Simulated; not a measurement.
Input:

Input:
```yaml
crystal:
  lattice:
    - [3.906217319, 0.0, 0.0]
    - [-1.9531086595, 3.382883431, 0.0]
    - [0.0, 0.0, 6.0409493829]
  atoms:
    - { symbol: La, position: [0.6666666667, 0.3333333333, 0.7546228329] }
    - { symbol: La, position: [0.3333333333, 0.6666666667, 0.2453771671] }
    - { symbol: O, position: [0.6666666667, 0.3333333333, 0.3539910592] }
    - { symbol: O, position: [0.3333333333, 0.6666666667, 0.6460089408] }
    - { symbol: O, position: [0.0, 0.0, 0.0] }
kpoints:
  mp_grid: { grid: [8, 8, 5] }
basis: { xc_grid: 2 }
hamiltonian:
  xc: pbesol
  pseudopotentials: { paw: { folder: ./paw }, kind: paw }
scf:
  occupations: { method: gaussian, width: 0.01 }
relax:
  f_tol: 0.002
  max_steps: 60
  cell: { stress_tol: 0.015 }
output: { eigenvalues: true }
```

Output (shortened):

```
Pseudopotential: La, paw, valence charge 11
Pseudopotential: O, paw, valence charge 6
Functional definition: PBEsol
Crystal: 5 atoms, lattice volume = 79.827 Å³
Basis set: ecut = 420 eV, 1533 PW (Γ), exchange–correlation on 54×54×90 points (8 copies of the dense FFT grid, shifted against one another)
Bands: 25, of which v1, the nominal top of the filled ones, is band 20 counted from 1 (19 counted from 0)
Symmetry: 12 space group operations
Space group: P-3m1 (ITA 164), of the structure as read, at distance tolerance 4.3e-5 Å
k-points: 40 of 320
SCF iter   1: F=—  HF=-14015.750600 eV  |F-HF|=—  |Δ(HF+E_count)|=         —  Δρ=7.26e-2  dr2=3.80e0  ethr=3.10e-3  ⟨swp⟩=5.2  Hψ=4476  notcnv=0
preconditioner: auto → Resta (q_TF=auto, 2.432 Å⁻¹)
SCF iter   2: F=—  HF=-14015.245089 eV  |F-HF|=—  |Δ(HF+E_count)|=   5.06e-1  Δρ=3.36e-2  dr2=1.08e0  ethr=3.10e-3  ⟨swp⟩=5.4  Hψ=2673  notcnv=0  defer=41
SCF iter   3: F=—  HF=-14015.131199 eV  |F-HF|=—  |Δ(HF+E_count)|=   1.14e-1  Δρ=1.63e-2  dr2=2.83e-1  ethr=2.71e-3  ⟨swp⟩=2.5  Hψ=1784  notcnv=0  defer=40
SCF iter   4: F=—  HF=-14015.124856 eV  |F-HF|=—  |Δ(HF+E_count)|=   6.34e-3  Δρ=6.37e-3  dr2=3.33e-2  ethr=7.08e-4  ⟨swp⟩=4.5  Hψ=1913  notcnv=0  defer=40
SCF iter   5: F=—  HF=-14015.124042 eV  |F-HF|=—  |Δ(HF+E_count)|=   8.15e-4  Δρ=3.62e-3  dr2=1.05e-2  ethr=8.33e-5  ⟨swp⟩=4.6  Hψ=2124  notcnv=0  defer=41
SCF iter   6: F=—  HF=-14015.124228 eV  |F-HF|=—  |Δ(HF+E_count)|=   1.87e-4  Δρ=1.01e-3  dr2=8.35e-4  ethr=2.61e-5  ⟨swp⟩=3.2  Hψ=1595  notcnv=0  defer=42
SCF iter   7: F=—  HF=-14015.125150 eV  |F-HF|=—  |Δ(HF+E_count)|=   9.22e-4  Δρ=2.03e-4  dr2=4.15e-5  ethr=2.09e-6  ⟨swp⟩=3.6  Hψ=1988  notcnv=0  defer=40
SCF iter   8: F=—  HF=-14015.125211 eV  |F-HF|=—  |Δ(HF+E_count)|=   6.14e-5  Δρ=4.00e-5  dr2=1.42e-6  ethr=1.04e-7  ⟨swp⟩=2.2  Hψ=1893  notcnv=0  defer=40
SCF iter  10: F=-14015.125212 eV  HF=-14015.125212 eV  |F-HF|=6.26e-10  |Δ(HF+E_count)|=   1.87e-9  Δρ=1.81e-6  dr2=3.07e-9  ethr=2.50e-10  ⟨swp⟩=17.2  Hψ=6120  notcnv=0
SCF 1 converged in 10 iterations: F = -14015.125212 eV  dr2 = 3.07e-9
relax step   1: F+E_penalty+E_count = -14015.12521197 eV  Δ(F+E_penalty+E_count) = +0.000e0 eV  max|allowed force component| = 8.901e-4 eV/Å  Δτ_max = 0.0000 Å  P = +0.000 GPa  Ω = 79.827 Å³  (10 SCF iters, dr2 threshold 1.00e-7 eV, accepted)
Crystal: 5 atoms, lattice volume = 79.827 Å³
iter 1 solved again at ethr=3.84e-8 eV; its pass at ethr=3.10e-3 eV (dr2=1.54e-5 eV) is discarded
SCF iter   1: F=—  HF=-14015.125197 eV  |F-HF|=—  |Δ(HF+E_count)|=         —  Δρ=2.10e-6  dr2=3.01e-9  ethr=3.84e-8  ⟨swp⟩=4.5  Hψ=8241  notcnv=0
preconditioner: auto → Resta (q_TF=auto, 2.432 Å⁻¹)
SCF iter   2: F=—  HF=-14015.125212 eV  |F-HF|=—  |Δ(HF+E_count)|=   1.53e-5  Δρ=1.23e-6  dr2=1.20e-9  ethr=7.52e-12  ⟨swp⟩=3.0  Hψ=2501  notcnv=0
SCF iter   3: F=—  HF=-14015.125212 eV  |F-HF|=—  |Δ(HF+E_count)|=  6.77e-10  Δρ=7.03e-7  dr2=4.29e-10  ethr=3.00e-12  ⟨swp⟩=2.0  Hψ=1500  notcnv=0
SCF iter   4: F=—  HF=-14015.125212 eV  |F-HF|=—  |Δ(HF+E_count)|=  2.76e-10  Δρ=3.57e-7  dr2=8.29e-11  ethr=1.07e-12  ⟨swp⟩=2.1  Hψ=1540  notcnv=0
SCF iter   5: F=—  HF=-14015.125212 eV  |F-HF|=—  |Δ(HF+E_count)|=  1.09e-11  Δρ=1.56e-7  dr2=7.07e-12  ethr=1.00e-12  ⟨swp⟩=2.0  Hψ=1360  notcnv=0
SCF iter   6: F=—  HF=-14015.125212 eV  |F-HF|=—  |Δ(HF+E_count)|=  1.27e-11  Δρ=9.74e-8  dr2=5.92e-12  ethr=1.00e-12  ⟨swp⟩=6.8  Hψ=4707  notcnv=0
SCF iter   7: F=-14015.125212 eV  HF=-14015.125212 eV  |F-HF|=1.82e-12  |Δ(HF+E_count)|=    0.00e0  Δρ=2.72e-8  dr2=2.17e-13  ethr=1.00e-12  ⟨swp⟩=4.8  Hψ=4481  notcnv=0
SCF 2 converged in 7 iterations: F = -14015.125212 eV  dr2 = 2.17e-13
relax step   2: F+E_penalty+E_count = -14015.12521197 eV  Δ(F+E_penalty+E_count) = -1.306e-9 eV  max|allowed force component| = 8.340e-4 eV/Å  Δτ_max = 0.0000 Å  P = +0.000 GPa  Ω = 79.827 Å³  stress off target by 8.18e-3 GPa  SCF on the basis re-selected at …
basis re-selected at this cell: Δ(F+E_penalty+E_count) = -1.306e-9 eV, ΔP = +0.000 GPa vs the last step
the relaxation is at rest under the 12 symmetry operations that the run kept from its start: a minimum is not shown …
SCF converged after 7 iterations
Free energy (F): -14015.125212 eV
Harris-Foulkes:  -14015.125212 eV  (|F-HF|=1.82e-12)
Internal energy: -14015.125212 eV  (E = F + TS)
E sigma→0 (E₀):  -14015.125212 eV
Fermi energy:    11.703072 eV
--- Per-component energies (eV) ---
  E_band       = -0.963436
  E_kinetic    = 881.149301
  E_local      = -1461.527482  (includes V_loc(G=0)·N_el)
  E_nonlocal   = 335.171485
  E_hartree    = 544.553270
  E_xc         = -499.726357
  E_vxc        = -566.639825  (∫ρ·V_xc dr)
  E_paw        = -11128.297242  (= ΣΔE_a)
  E_vpaw       = -278.225737  (= ΣTr[D̂ρ^β])
  E_aug_tail   = 0.002284  (compensation charges beyond the density's cutoff)
  E_ewald      = -2686.894407
  E_core_change = 0.443936  (= ΣΔE_core)
  E_smearing   =  0.000000  (= −TS)
  E_closure    =  0.000000  (closes the sum)
  Σ components = -14015.125212   (vs F -14015.125212, Δ=0.00e0)
  [band-id]    e_kinetic+e_local+e_nonlocal+2·e_hartree+e_vxc+e_vpaw+e_augmentation_tail = -0.963434   (vs E_band -0.963436, Δ=1.71e-6)
--- Forces (eV/Å), atoms counted from 1 ---
  atom   1  La     0.00000000     0.00000000     0.00083398
  atom   2  La     0.00000000     0.00000000    -0.00083398
  atom   3  O      0.00000000     0.00000000    -0.00035243
  atom   4  O      0.00000000     0.00000000     0.00035243
  atom   5  O      0.00000000     0.00000000     0.00000000
  max |Σ_I F_I| component: 4.05e-17 eV/Å
--- Stress (GPa, compression-positive) ---
        0.004646       0.000000       0.000000
        0.000000       0.004646       0.000000
        0.000000       0.000000      -0.008177
  P = ⅓ Tr σ = 0.0004 GPa (0.004 kbar)
--- Band table (eV; the first three rows and the last of 40) ---
  k-point 0: bands = ["-19.8876", "-19.6052", "-7.1583", "-5.8381", "-5.3984", "-3.3326", "-3.3326", "-3.0669", "-3.0669", "-2.9426", "-2.2052", "7.3068", "7.3068", "7.5444", "7.5444", "7.6848", "8.0535", "9.3831", "9.3831", "9.6603", "14.0743", "14.3619", …
  k-point 1: bands = ["-19.8620", "-19.6331", "-7.0911", "-5.8376", "-5.5153", "-3.3102", "-3.3102", "-3.0902", "-3.0902", "-2.8732", "-2.2003", "7.1383", "7.1383", "7.3776", "7.7014", "7.7014", "8.3667", "9.4183", "9.4183", "9.4425", "14.1843", "14.4197", …
  k-point 2: bands = ["-19.7947", "-19.7039", "-6.9590", "-5.8850", "-5.6697", "-3.2568", "-3.2568", "-3.1450", "-3.1450", "-2.7729", "-2.1908", "6.9882", "6.9882", "7.1380", "7.8272", "7.8272", "8.6704", "9.0498", "9.4836", "9.4836", "14.4229", "14.5081", …
  k-point 39: bands = ["-19.5895", "-19.5766", "-7.5775", "-7.4812", "-5.9015", "-3.9062", "-3.4348", "-3.3425", "-2.9229", "-1.8130", "-1.6331", "7.2352", "7.6505", "8.0594", "8.2857", "8.5293", "9.1469", "9.2806", "9.6230", "9.6611", "14.0153", "14.5461", …
--- Relaxed structure (1 steps of the walk, 1 accepted, 1 SCFs on fresh bases) ---
  F+E_penalty+E_count = -14015.12521197 eV   max|allowed force component| = 8.340e-4 eV/Å   (the final SCF, on the basis selected at the relaxed cell)
  cell:  # Å, volume = 79.8268 Å³
    - [3.906217319024975, 0.0, 0.0]
    - [-1.9531086595124876, 3.3828834309783713, 0.0]
    - [0.0, 0.0, 6.0409493829]
  atoms:
    - { symbol: La, position: [0.6666666666666666, 0.3333333333333333, 0.7546228329000001] }
    - { symbol: La, position: [0.3333333333333333, 0.6666666666666666, 0.24537716710000002] }
    - { symbol: O, position: [0.6666666666666666, 0.3333333333333333, 0.35399105920000007] }
    - { symbol: O, position: [0.3333333333333333, 0.6666666666666666, 0.6460089408000002] }
    - { symbol: O, position: [0.0, 0.0, 0.0] }
```

Cost: very roughly 5 core-seconds on shared cores.

The PBEsol relaxation kept the symmetry of its start. Spin–orbit coupling is left out wherever it is not named.

Potentials: the earlier of the program's two PAW sets. The files were generated under PBE; for other functionals the program regenerates the frozen cores, and for LDA and PBEsol the local potential too.

The program is a plane-wave DFT code.
